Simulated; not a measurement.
According to PBEsol in a plane-wave PAW code, Tb in the hexagonal phase (P6_3/mmc; Tb on 4f, Tb on 2b) relaxes to a = 3.440 Å, c = 16.793 Å. Tb on 4f has 12 nearest neighbours from 3.43 Å (cuboctahedral); Tb on 2b has 12 nearest neighbours from 3.43 Å (anticuboctahedral).

Electronic character: metallic (no gap). The magnetic state found is ferrimagnetic. The net moment is 1.94 μB per atom.

The first step of the workflow began from a Materials Project structure, measured or hypothetical. Its sites differ from those of the usual phase in this space group: another stacking or structure type. The cell was relaxed with PBEsol under the symmetry of its start, as lowered by the spin order; whether a distortion lowers the energy is not shown. Spin order of the final state: ferrimagnetic, the only order run, not a proven ground state. Caveat: open 4f shells can settle in a state that is not the lowest. The program gave a warning on the electronic state, which may not be the lowest. No Hubbard U is applied. Axis ratios of metals converge slowly with the k-mesh, so a and c are less sure than the volume. Scalar-relativistic: spin–orbit coupling is off unless named, which matters more the heavier the elements.

Potentials: the later of the program's two PAW sets.
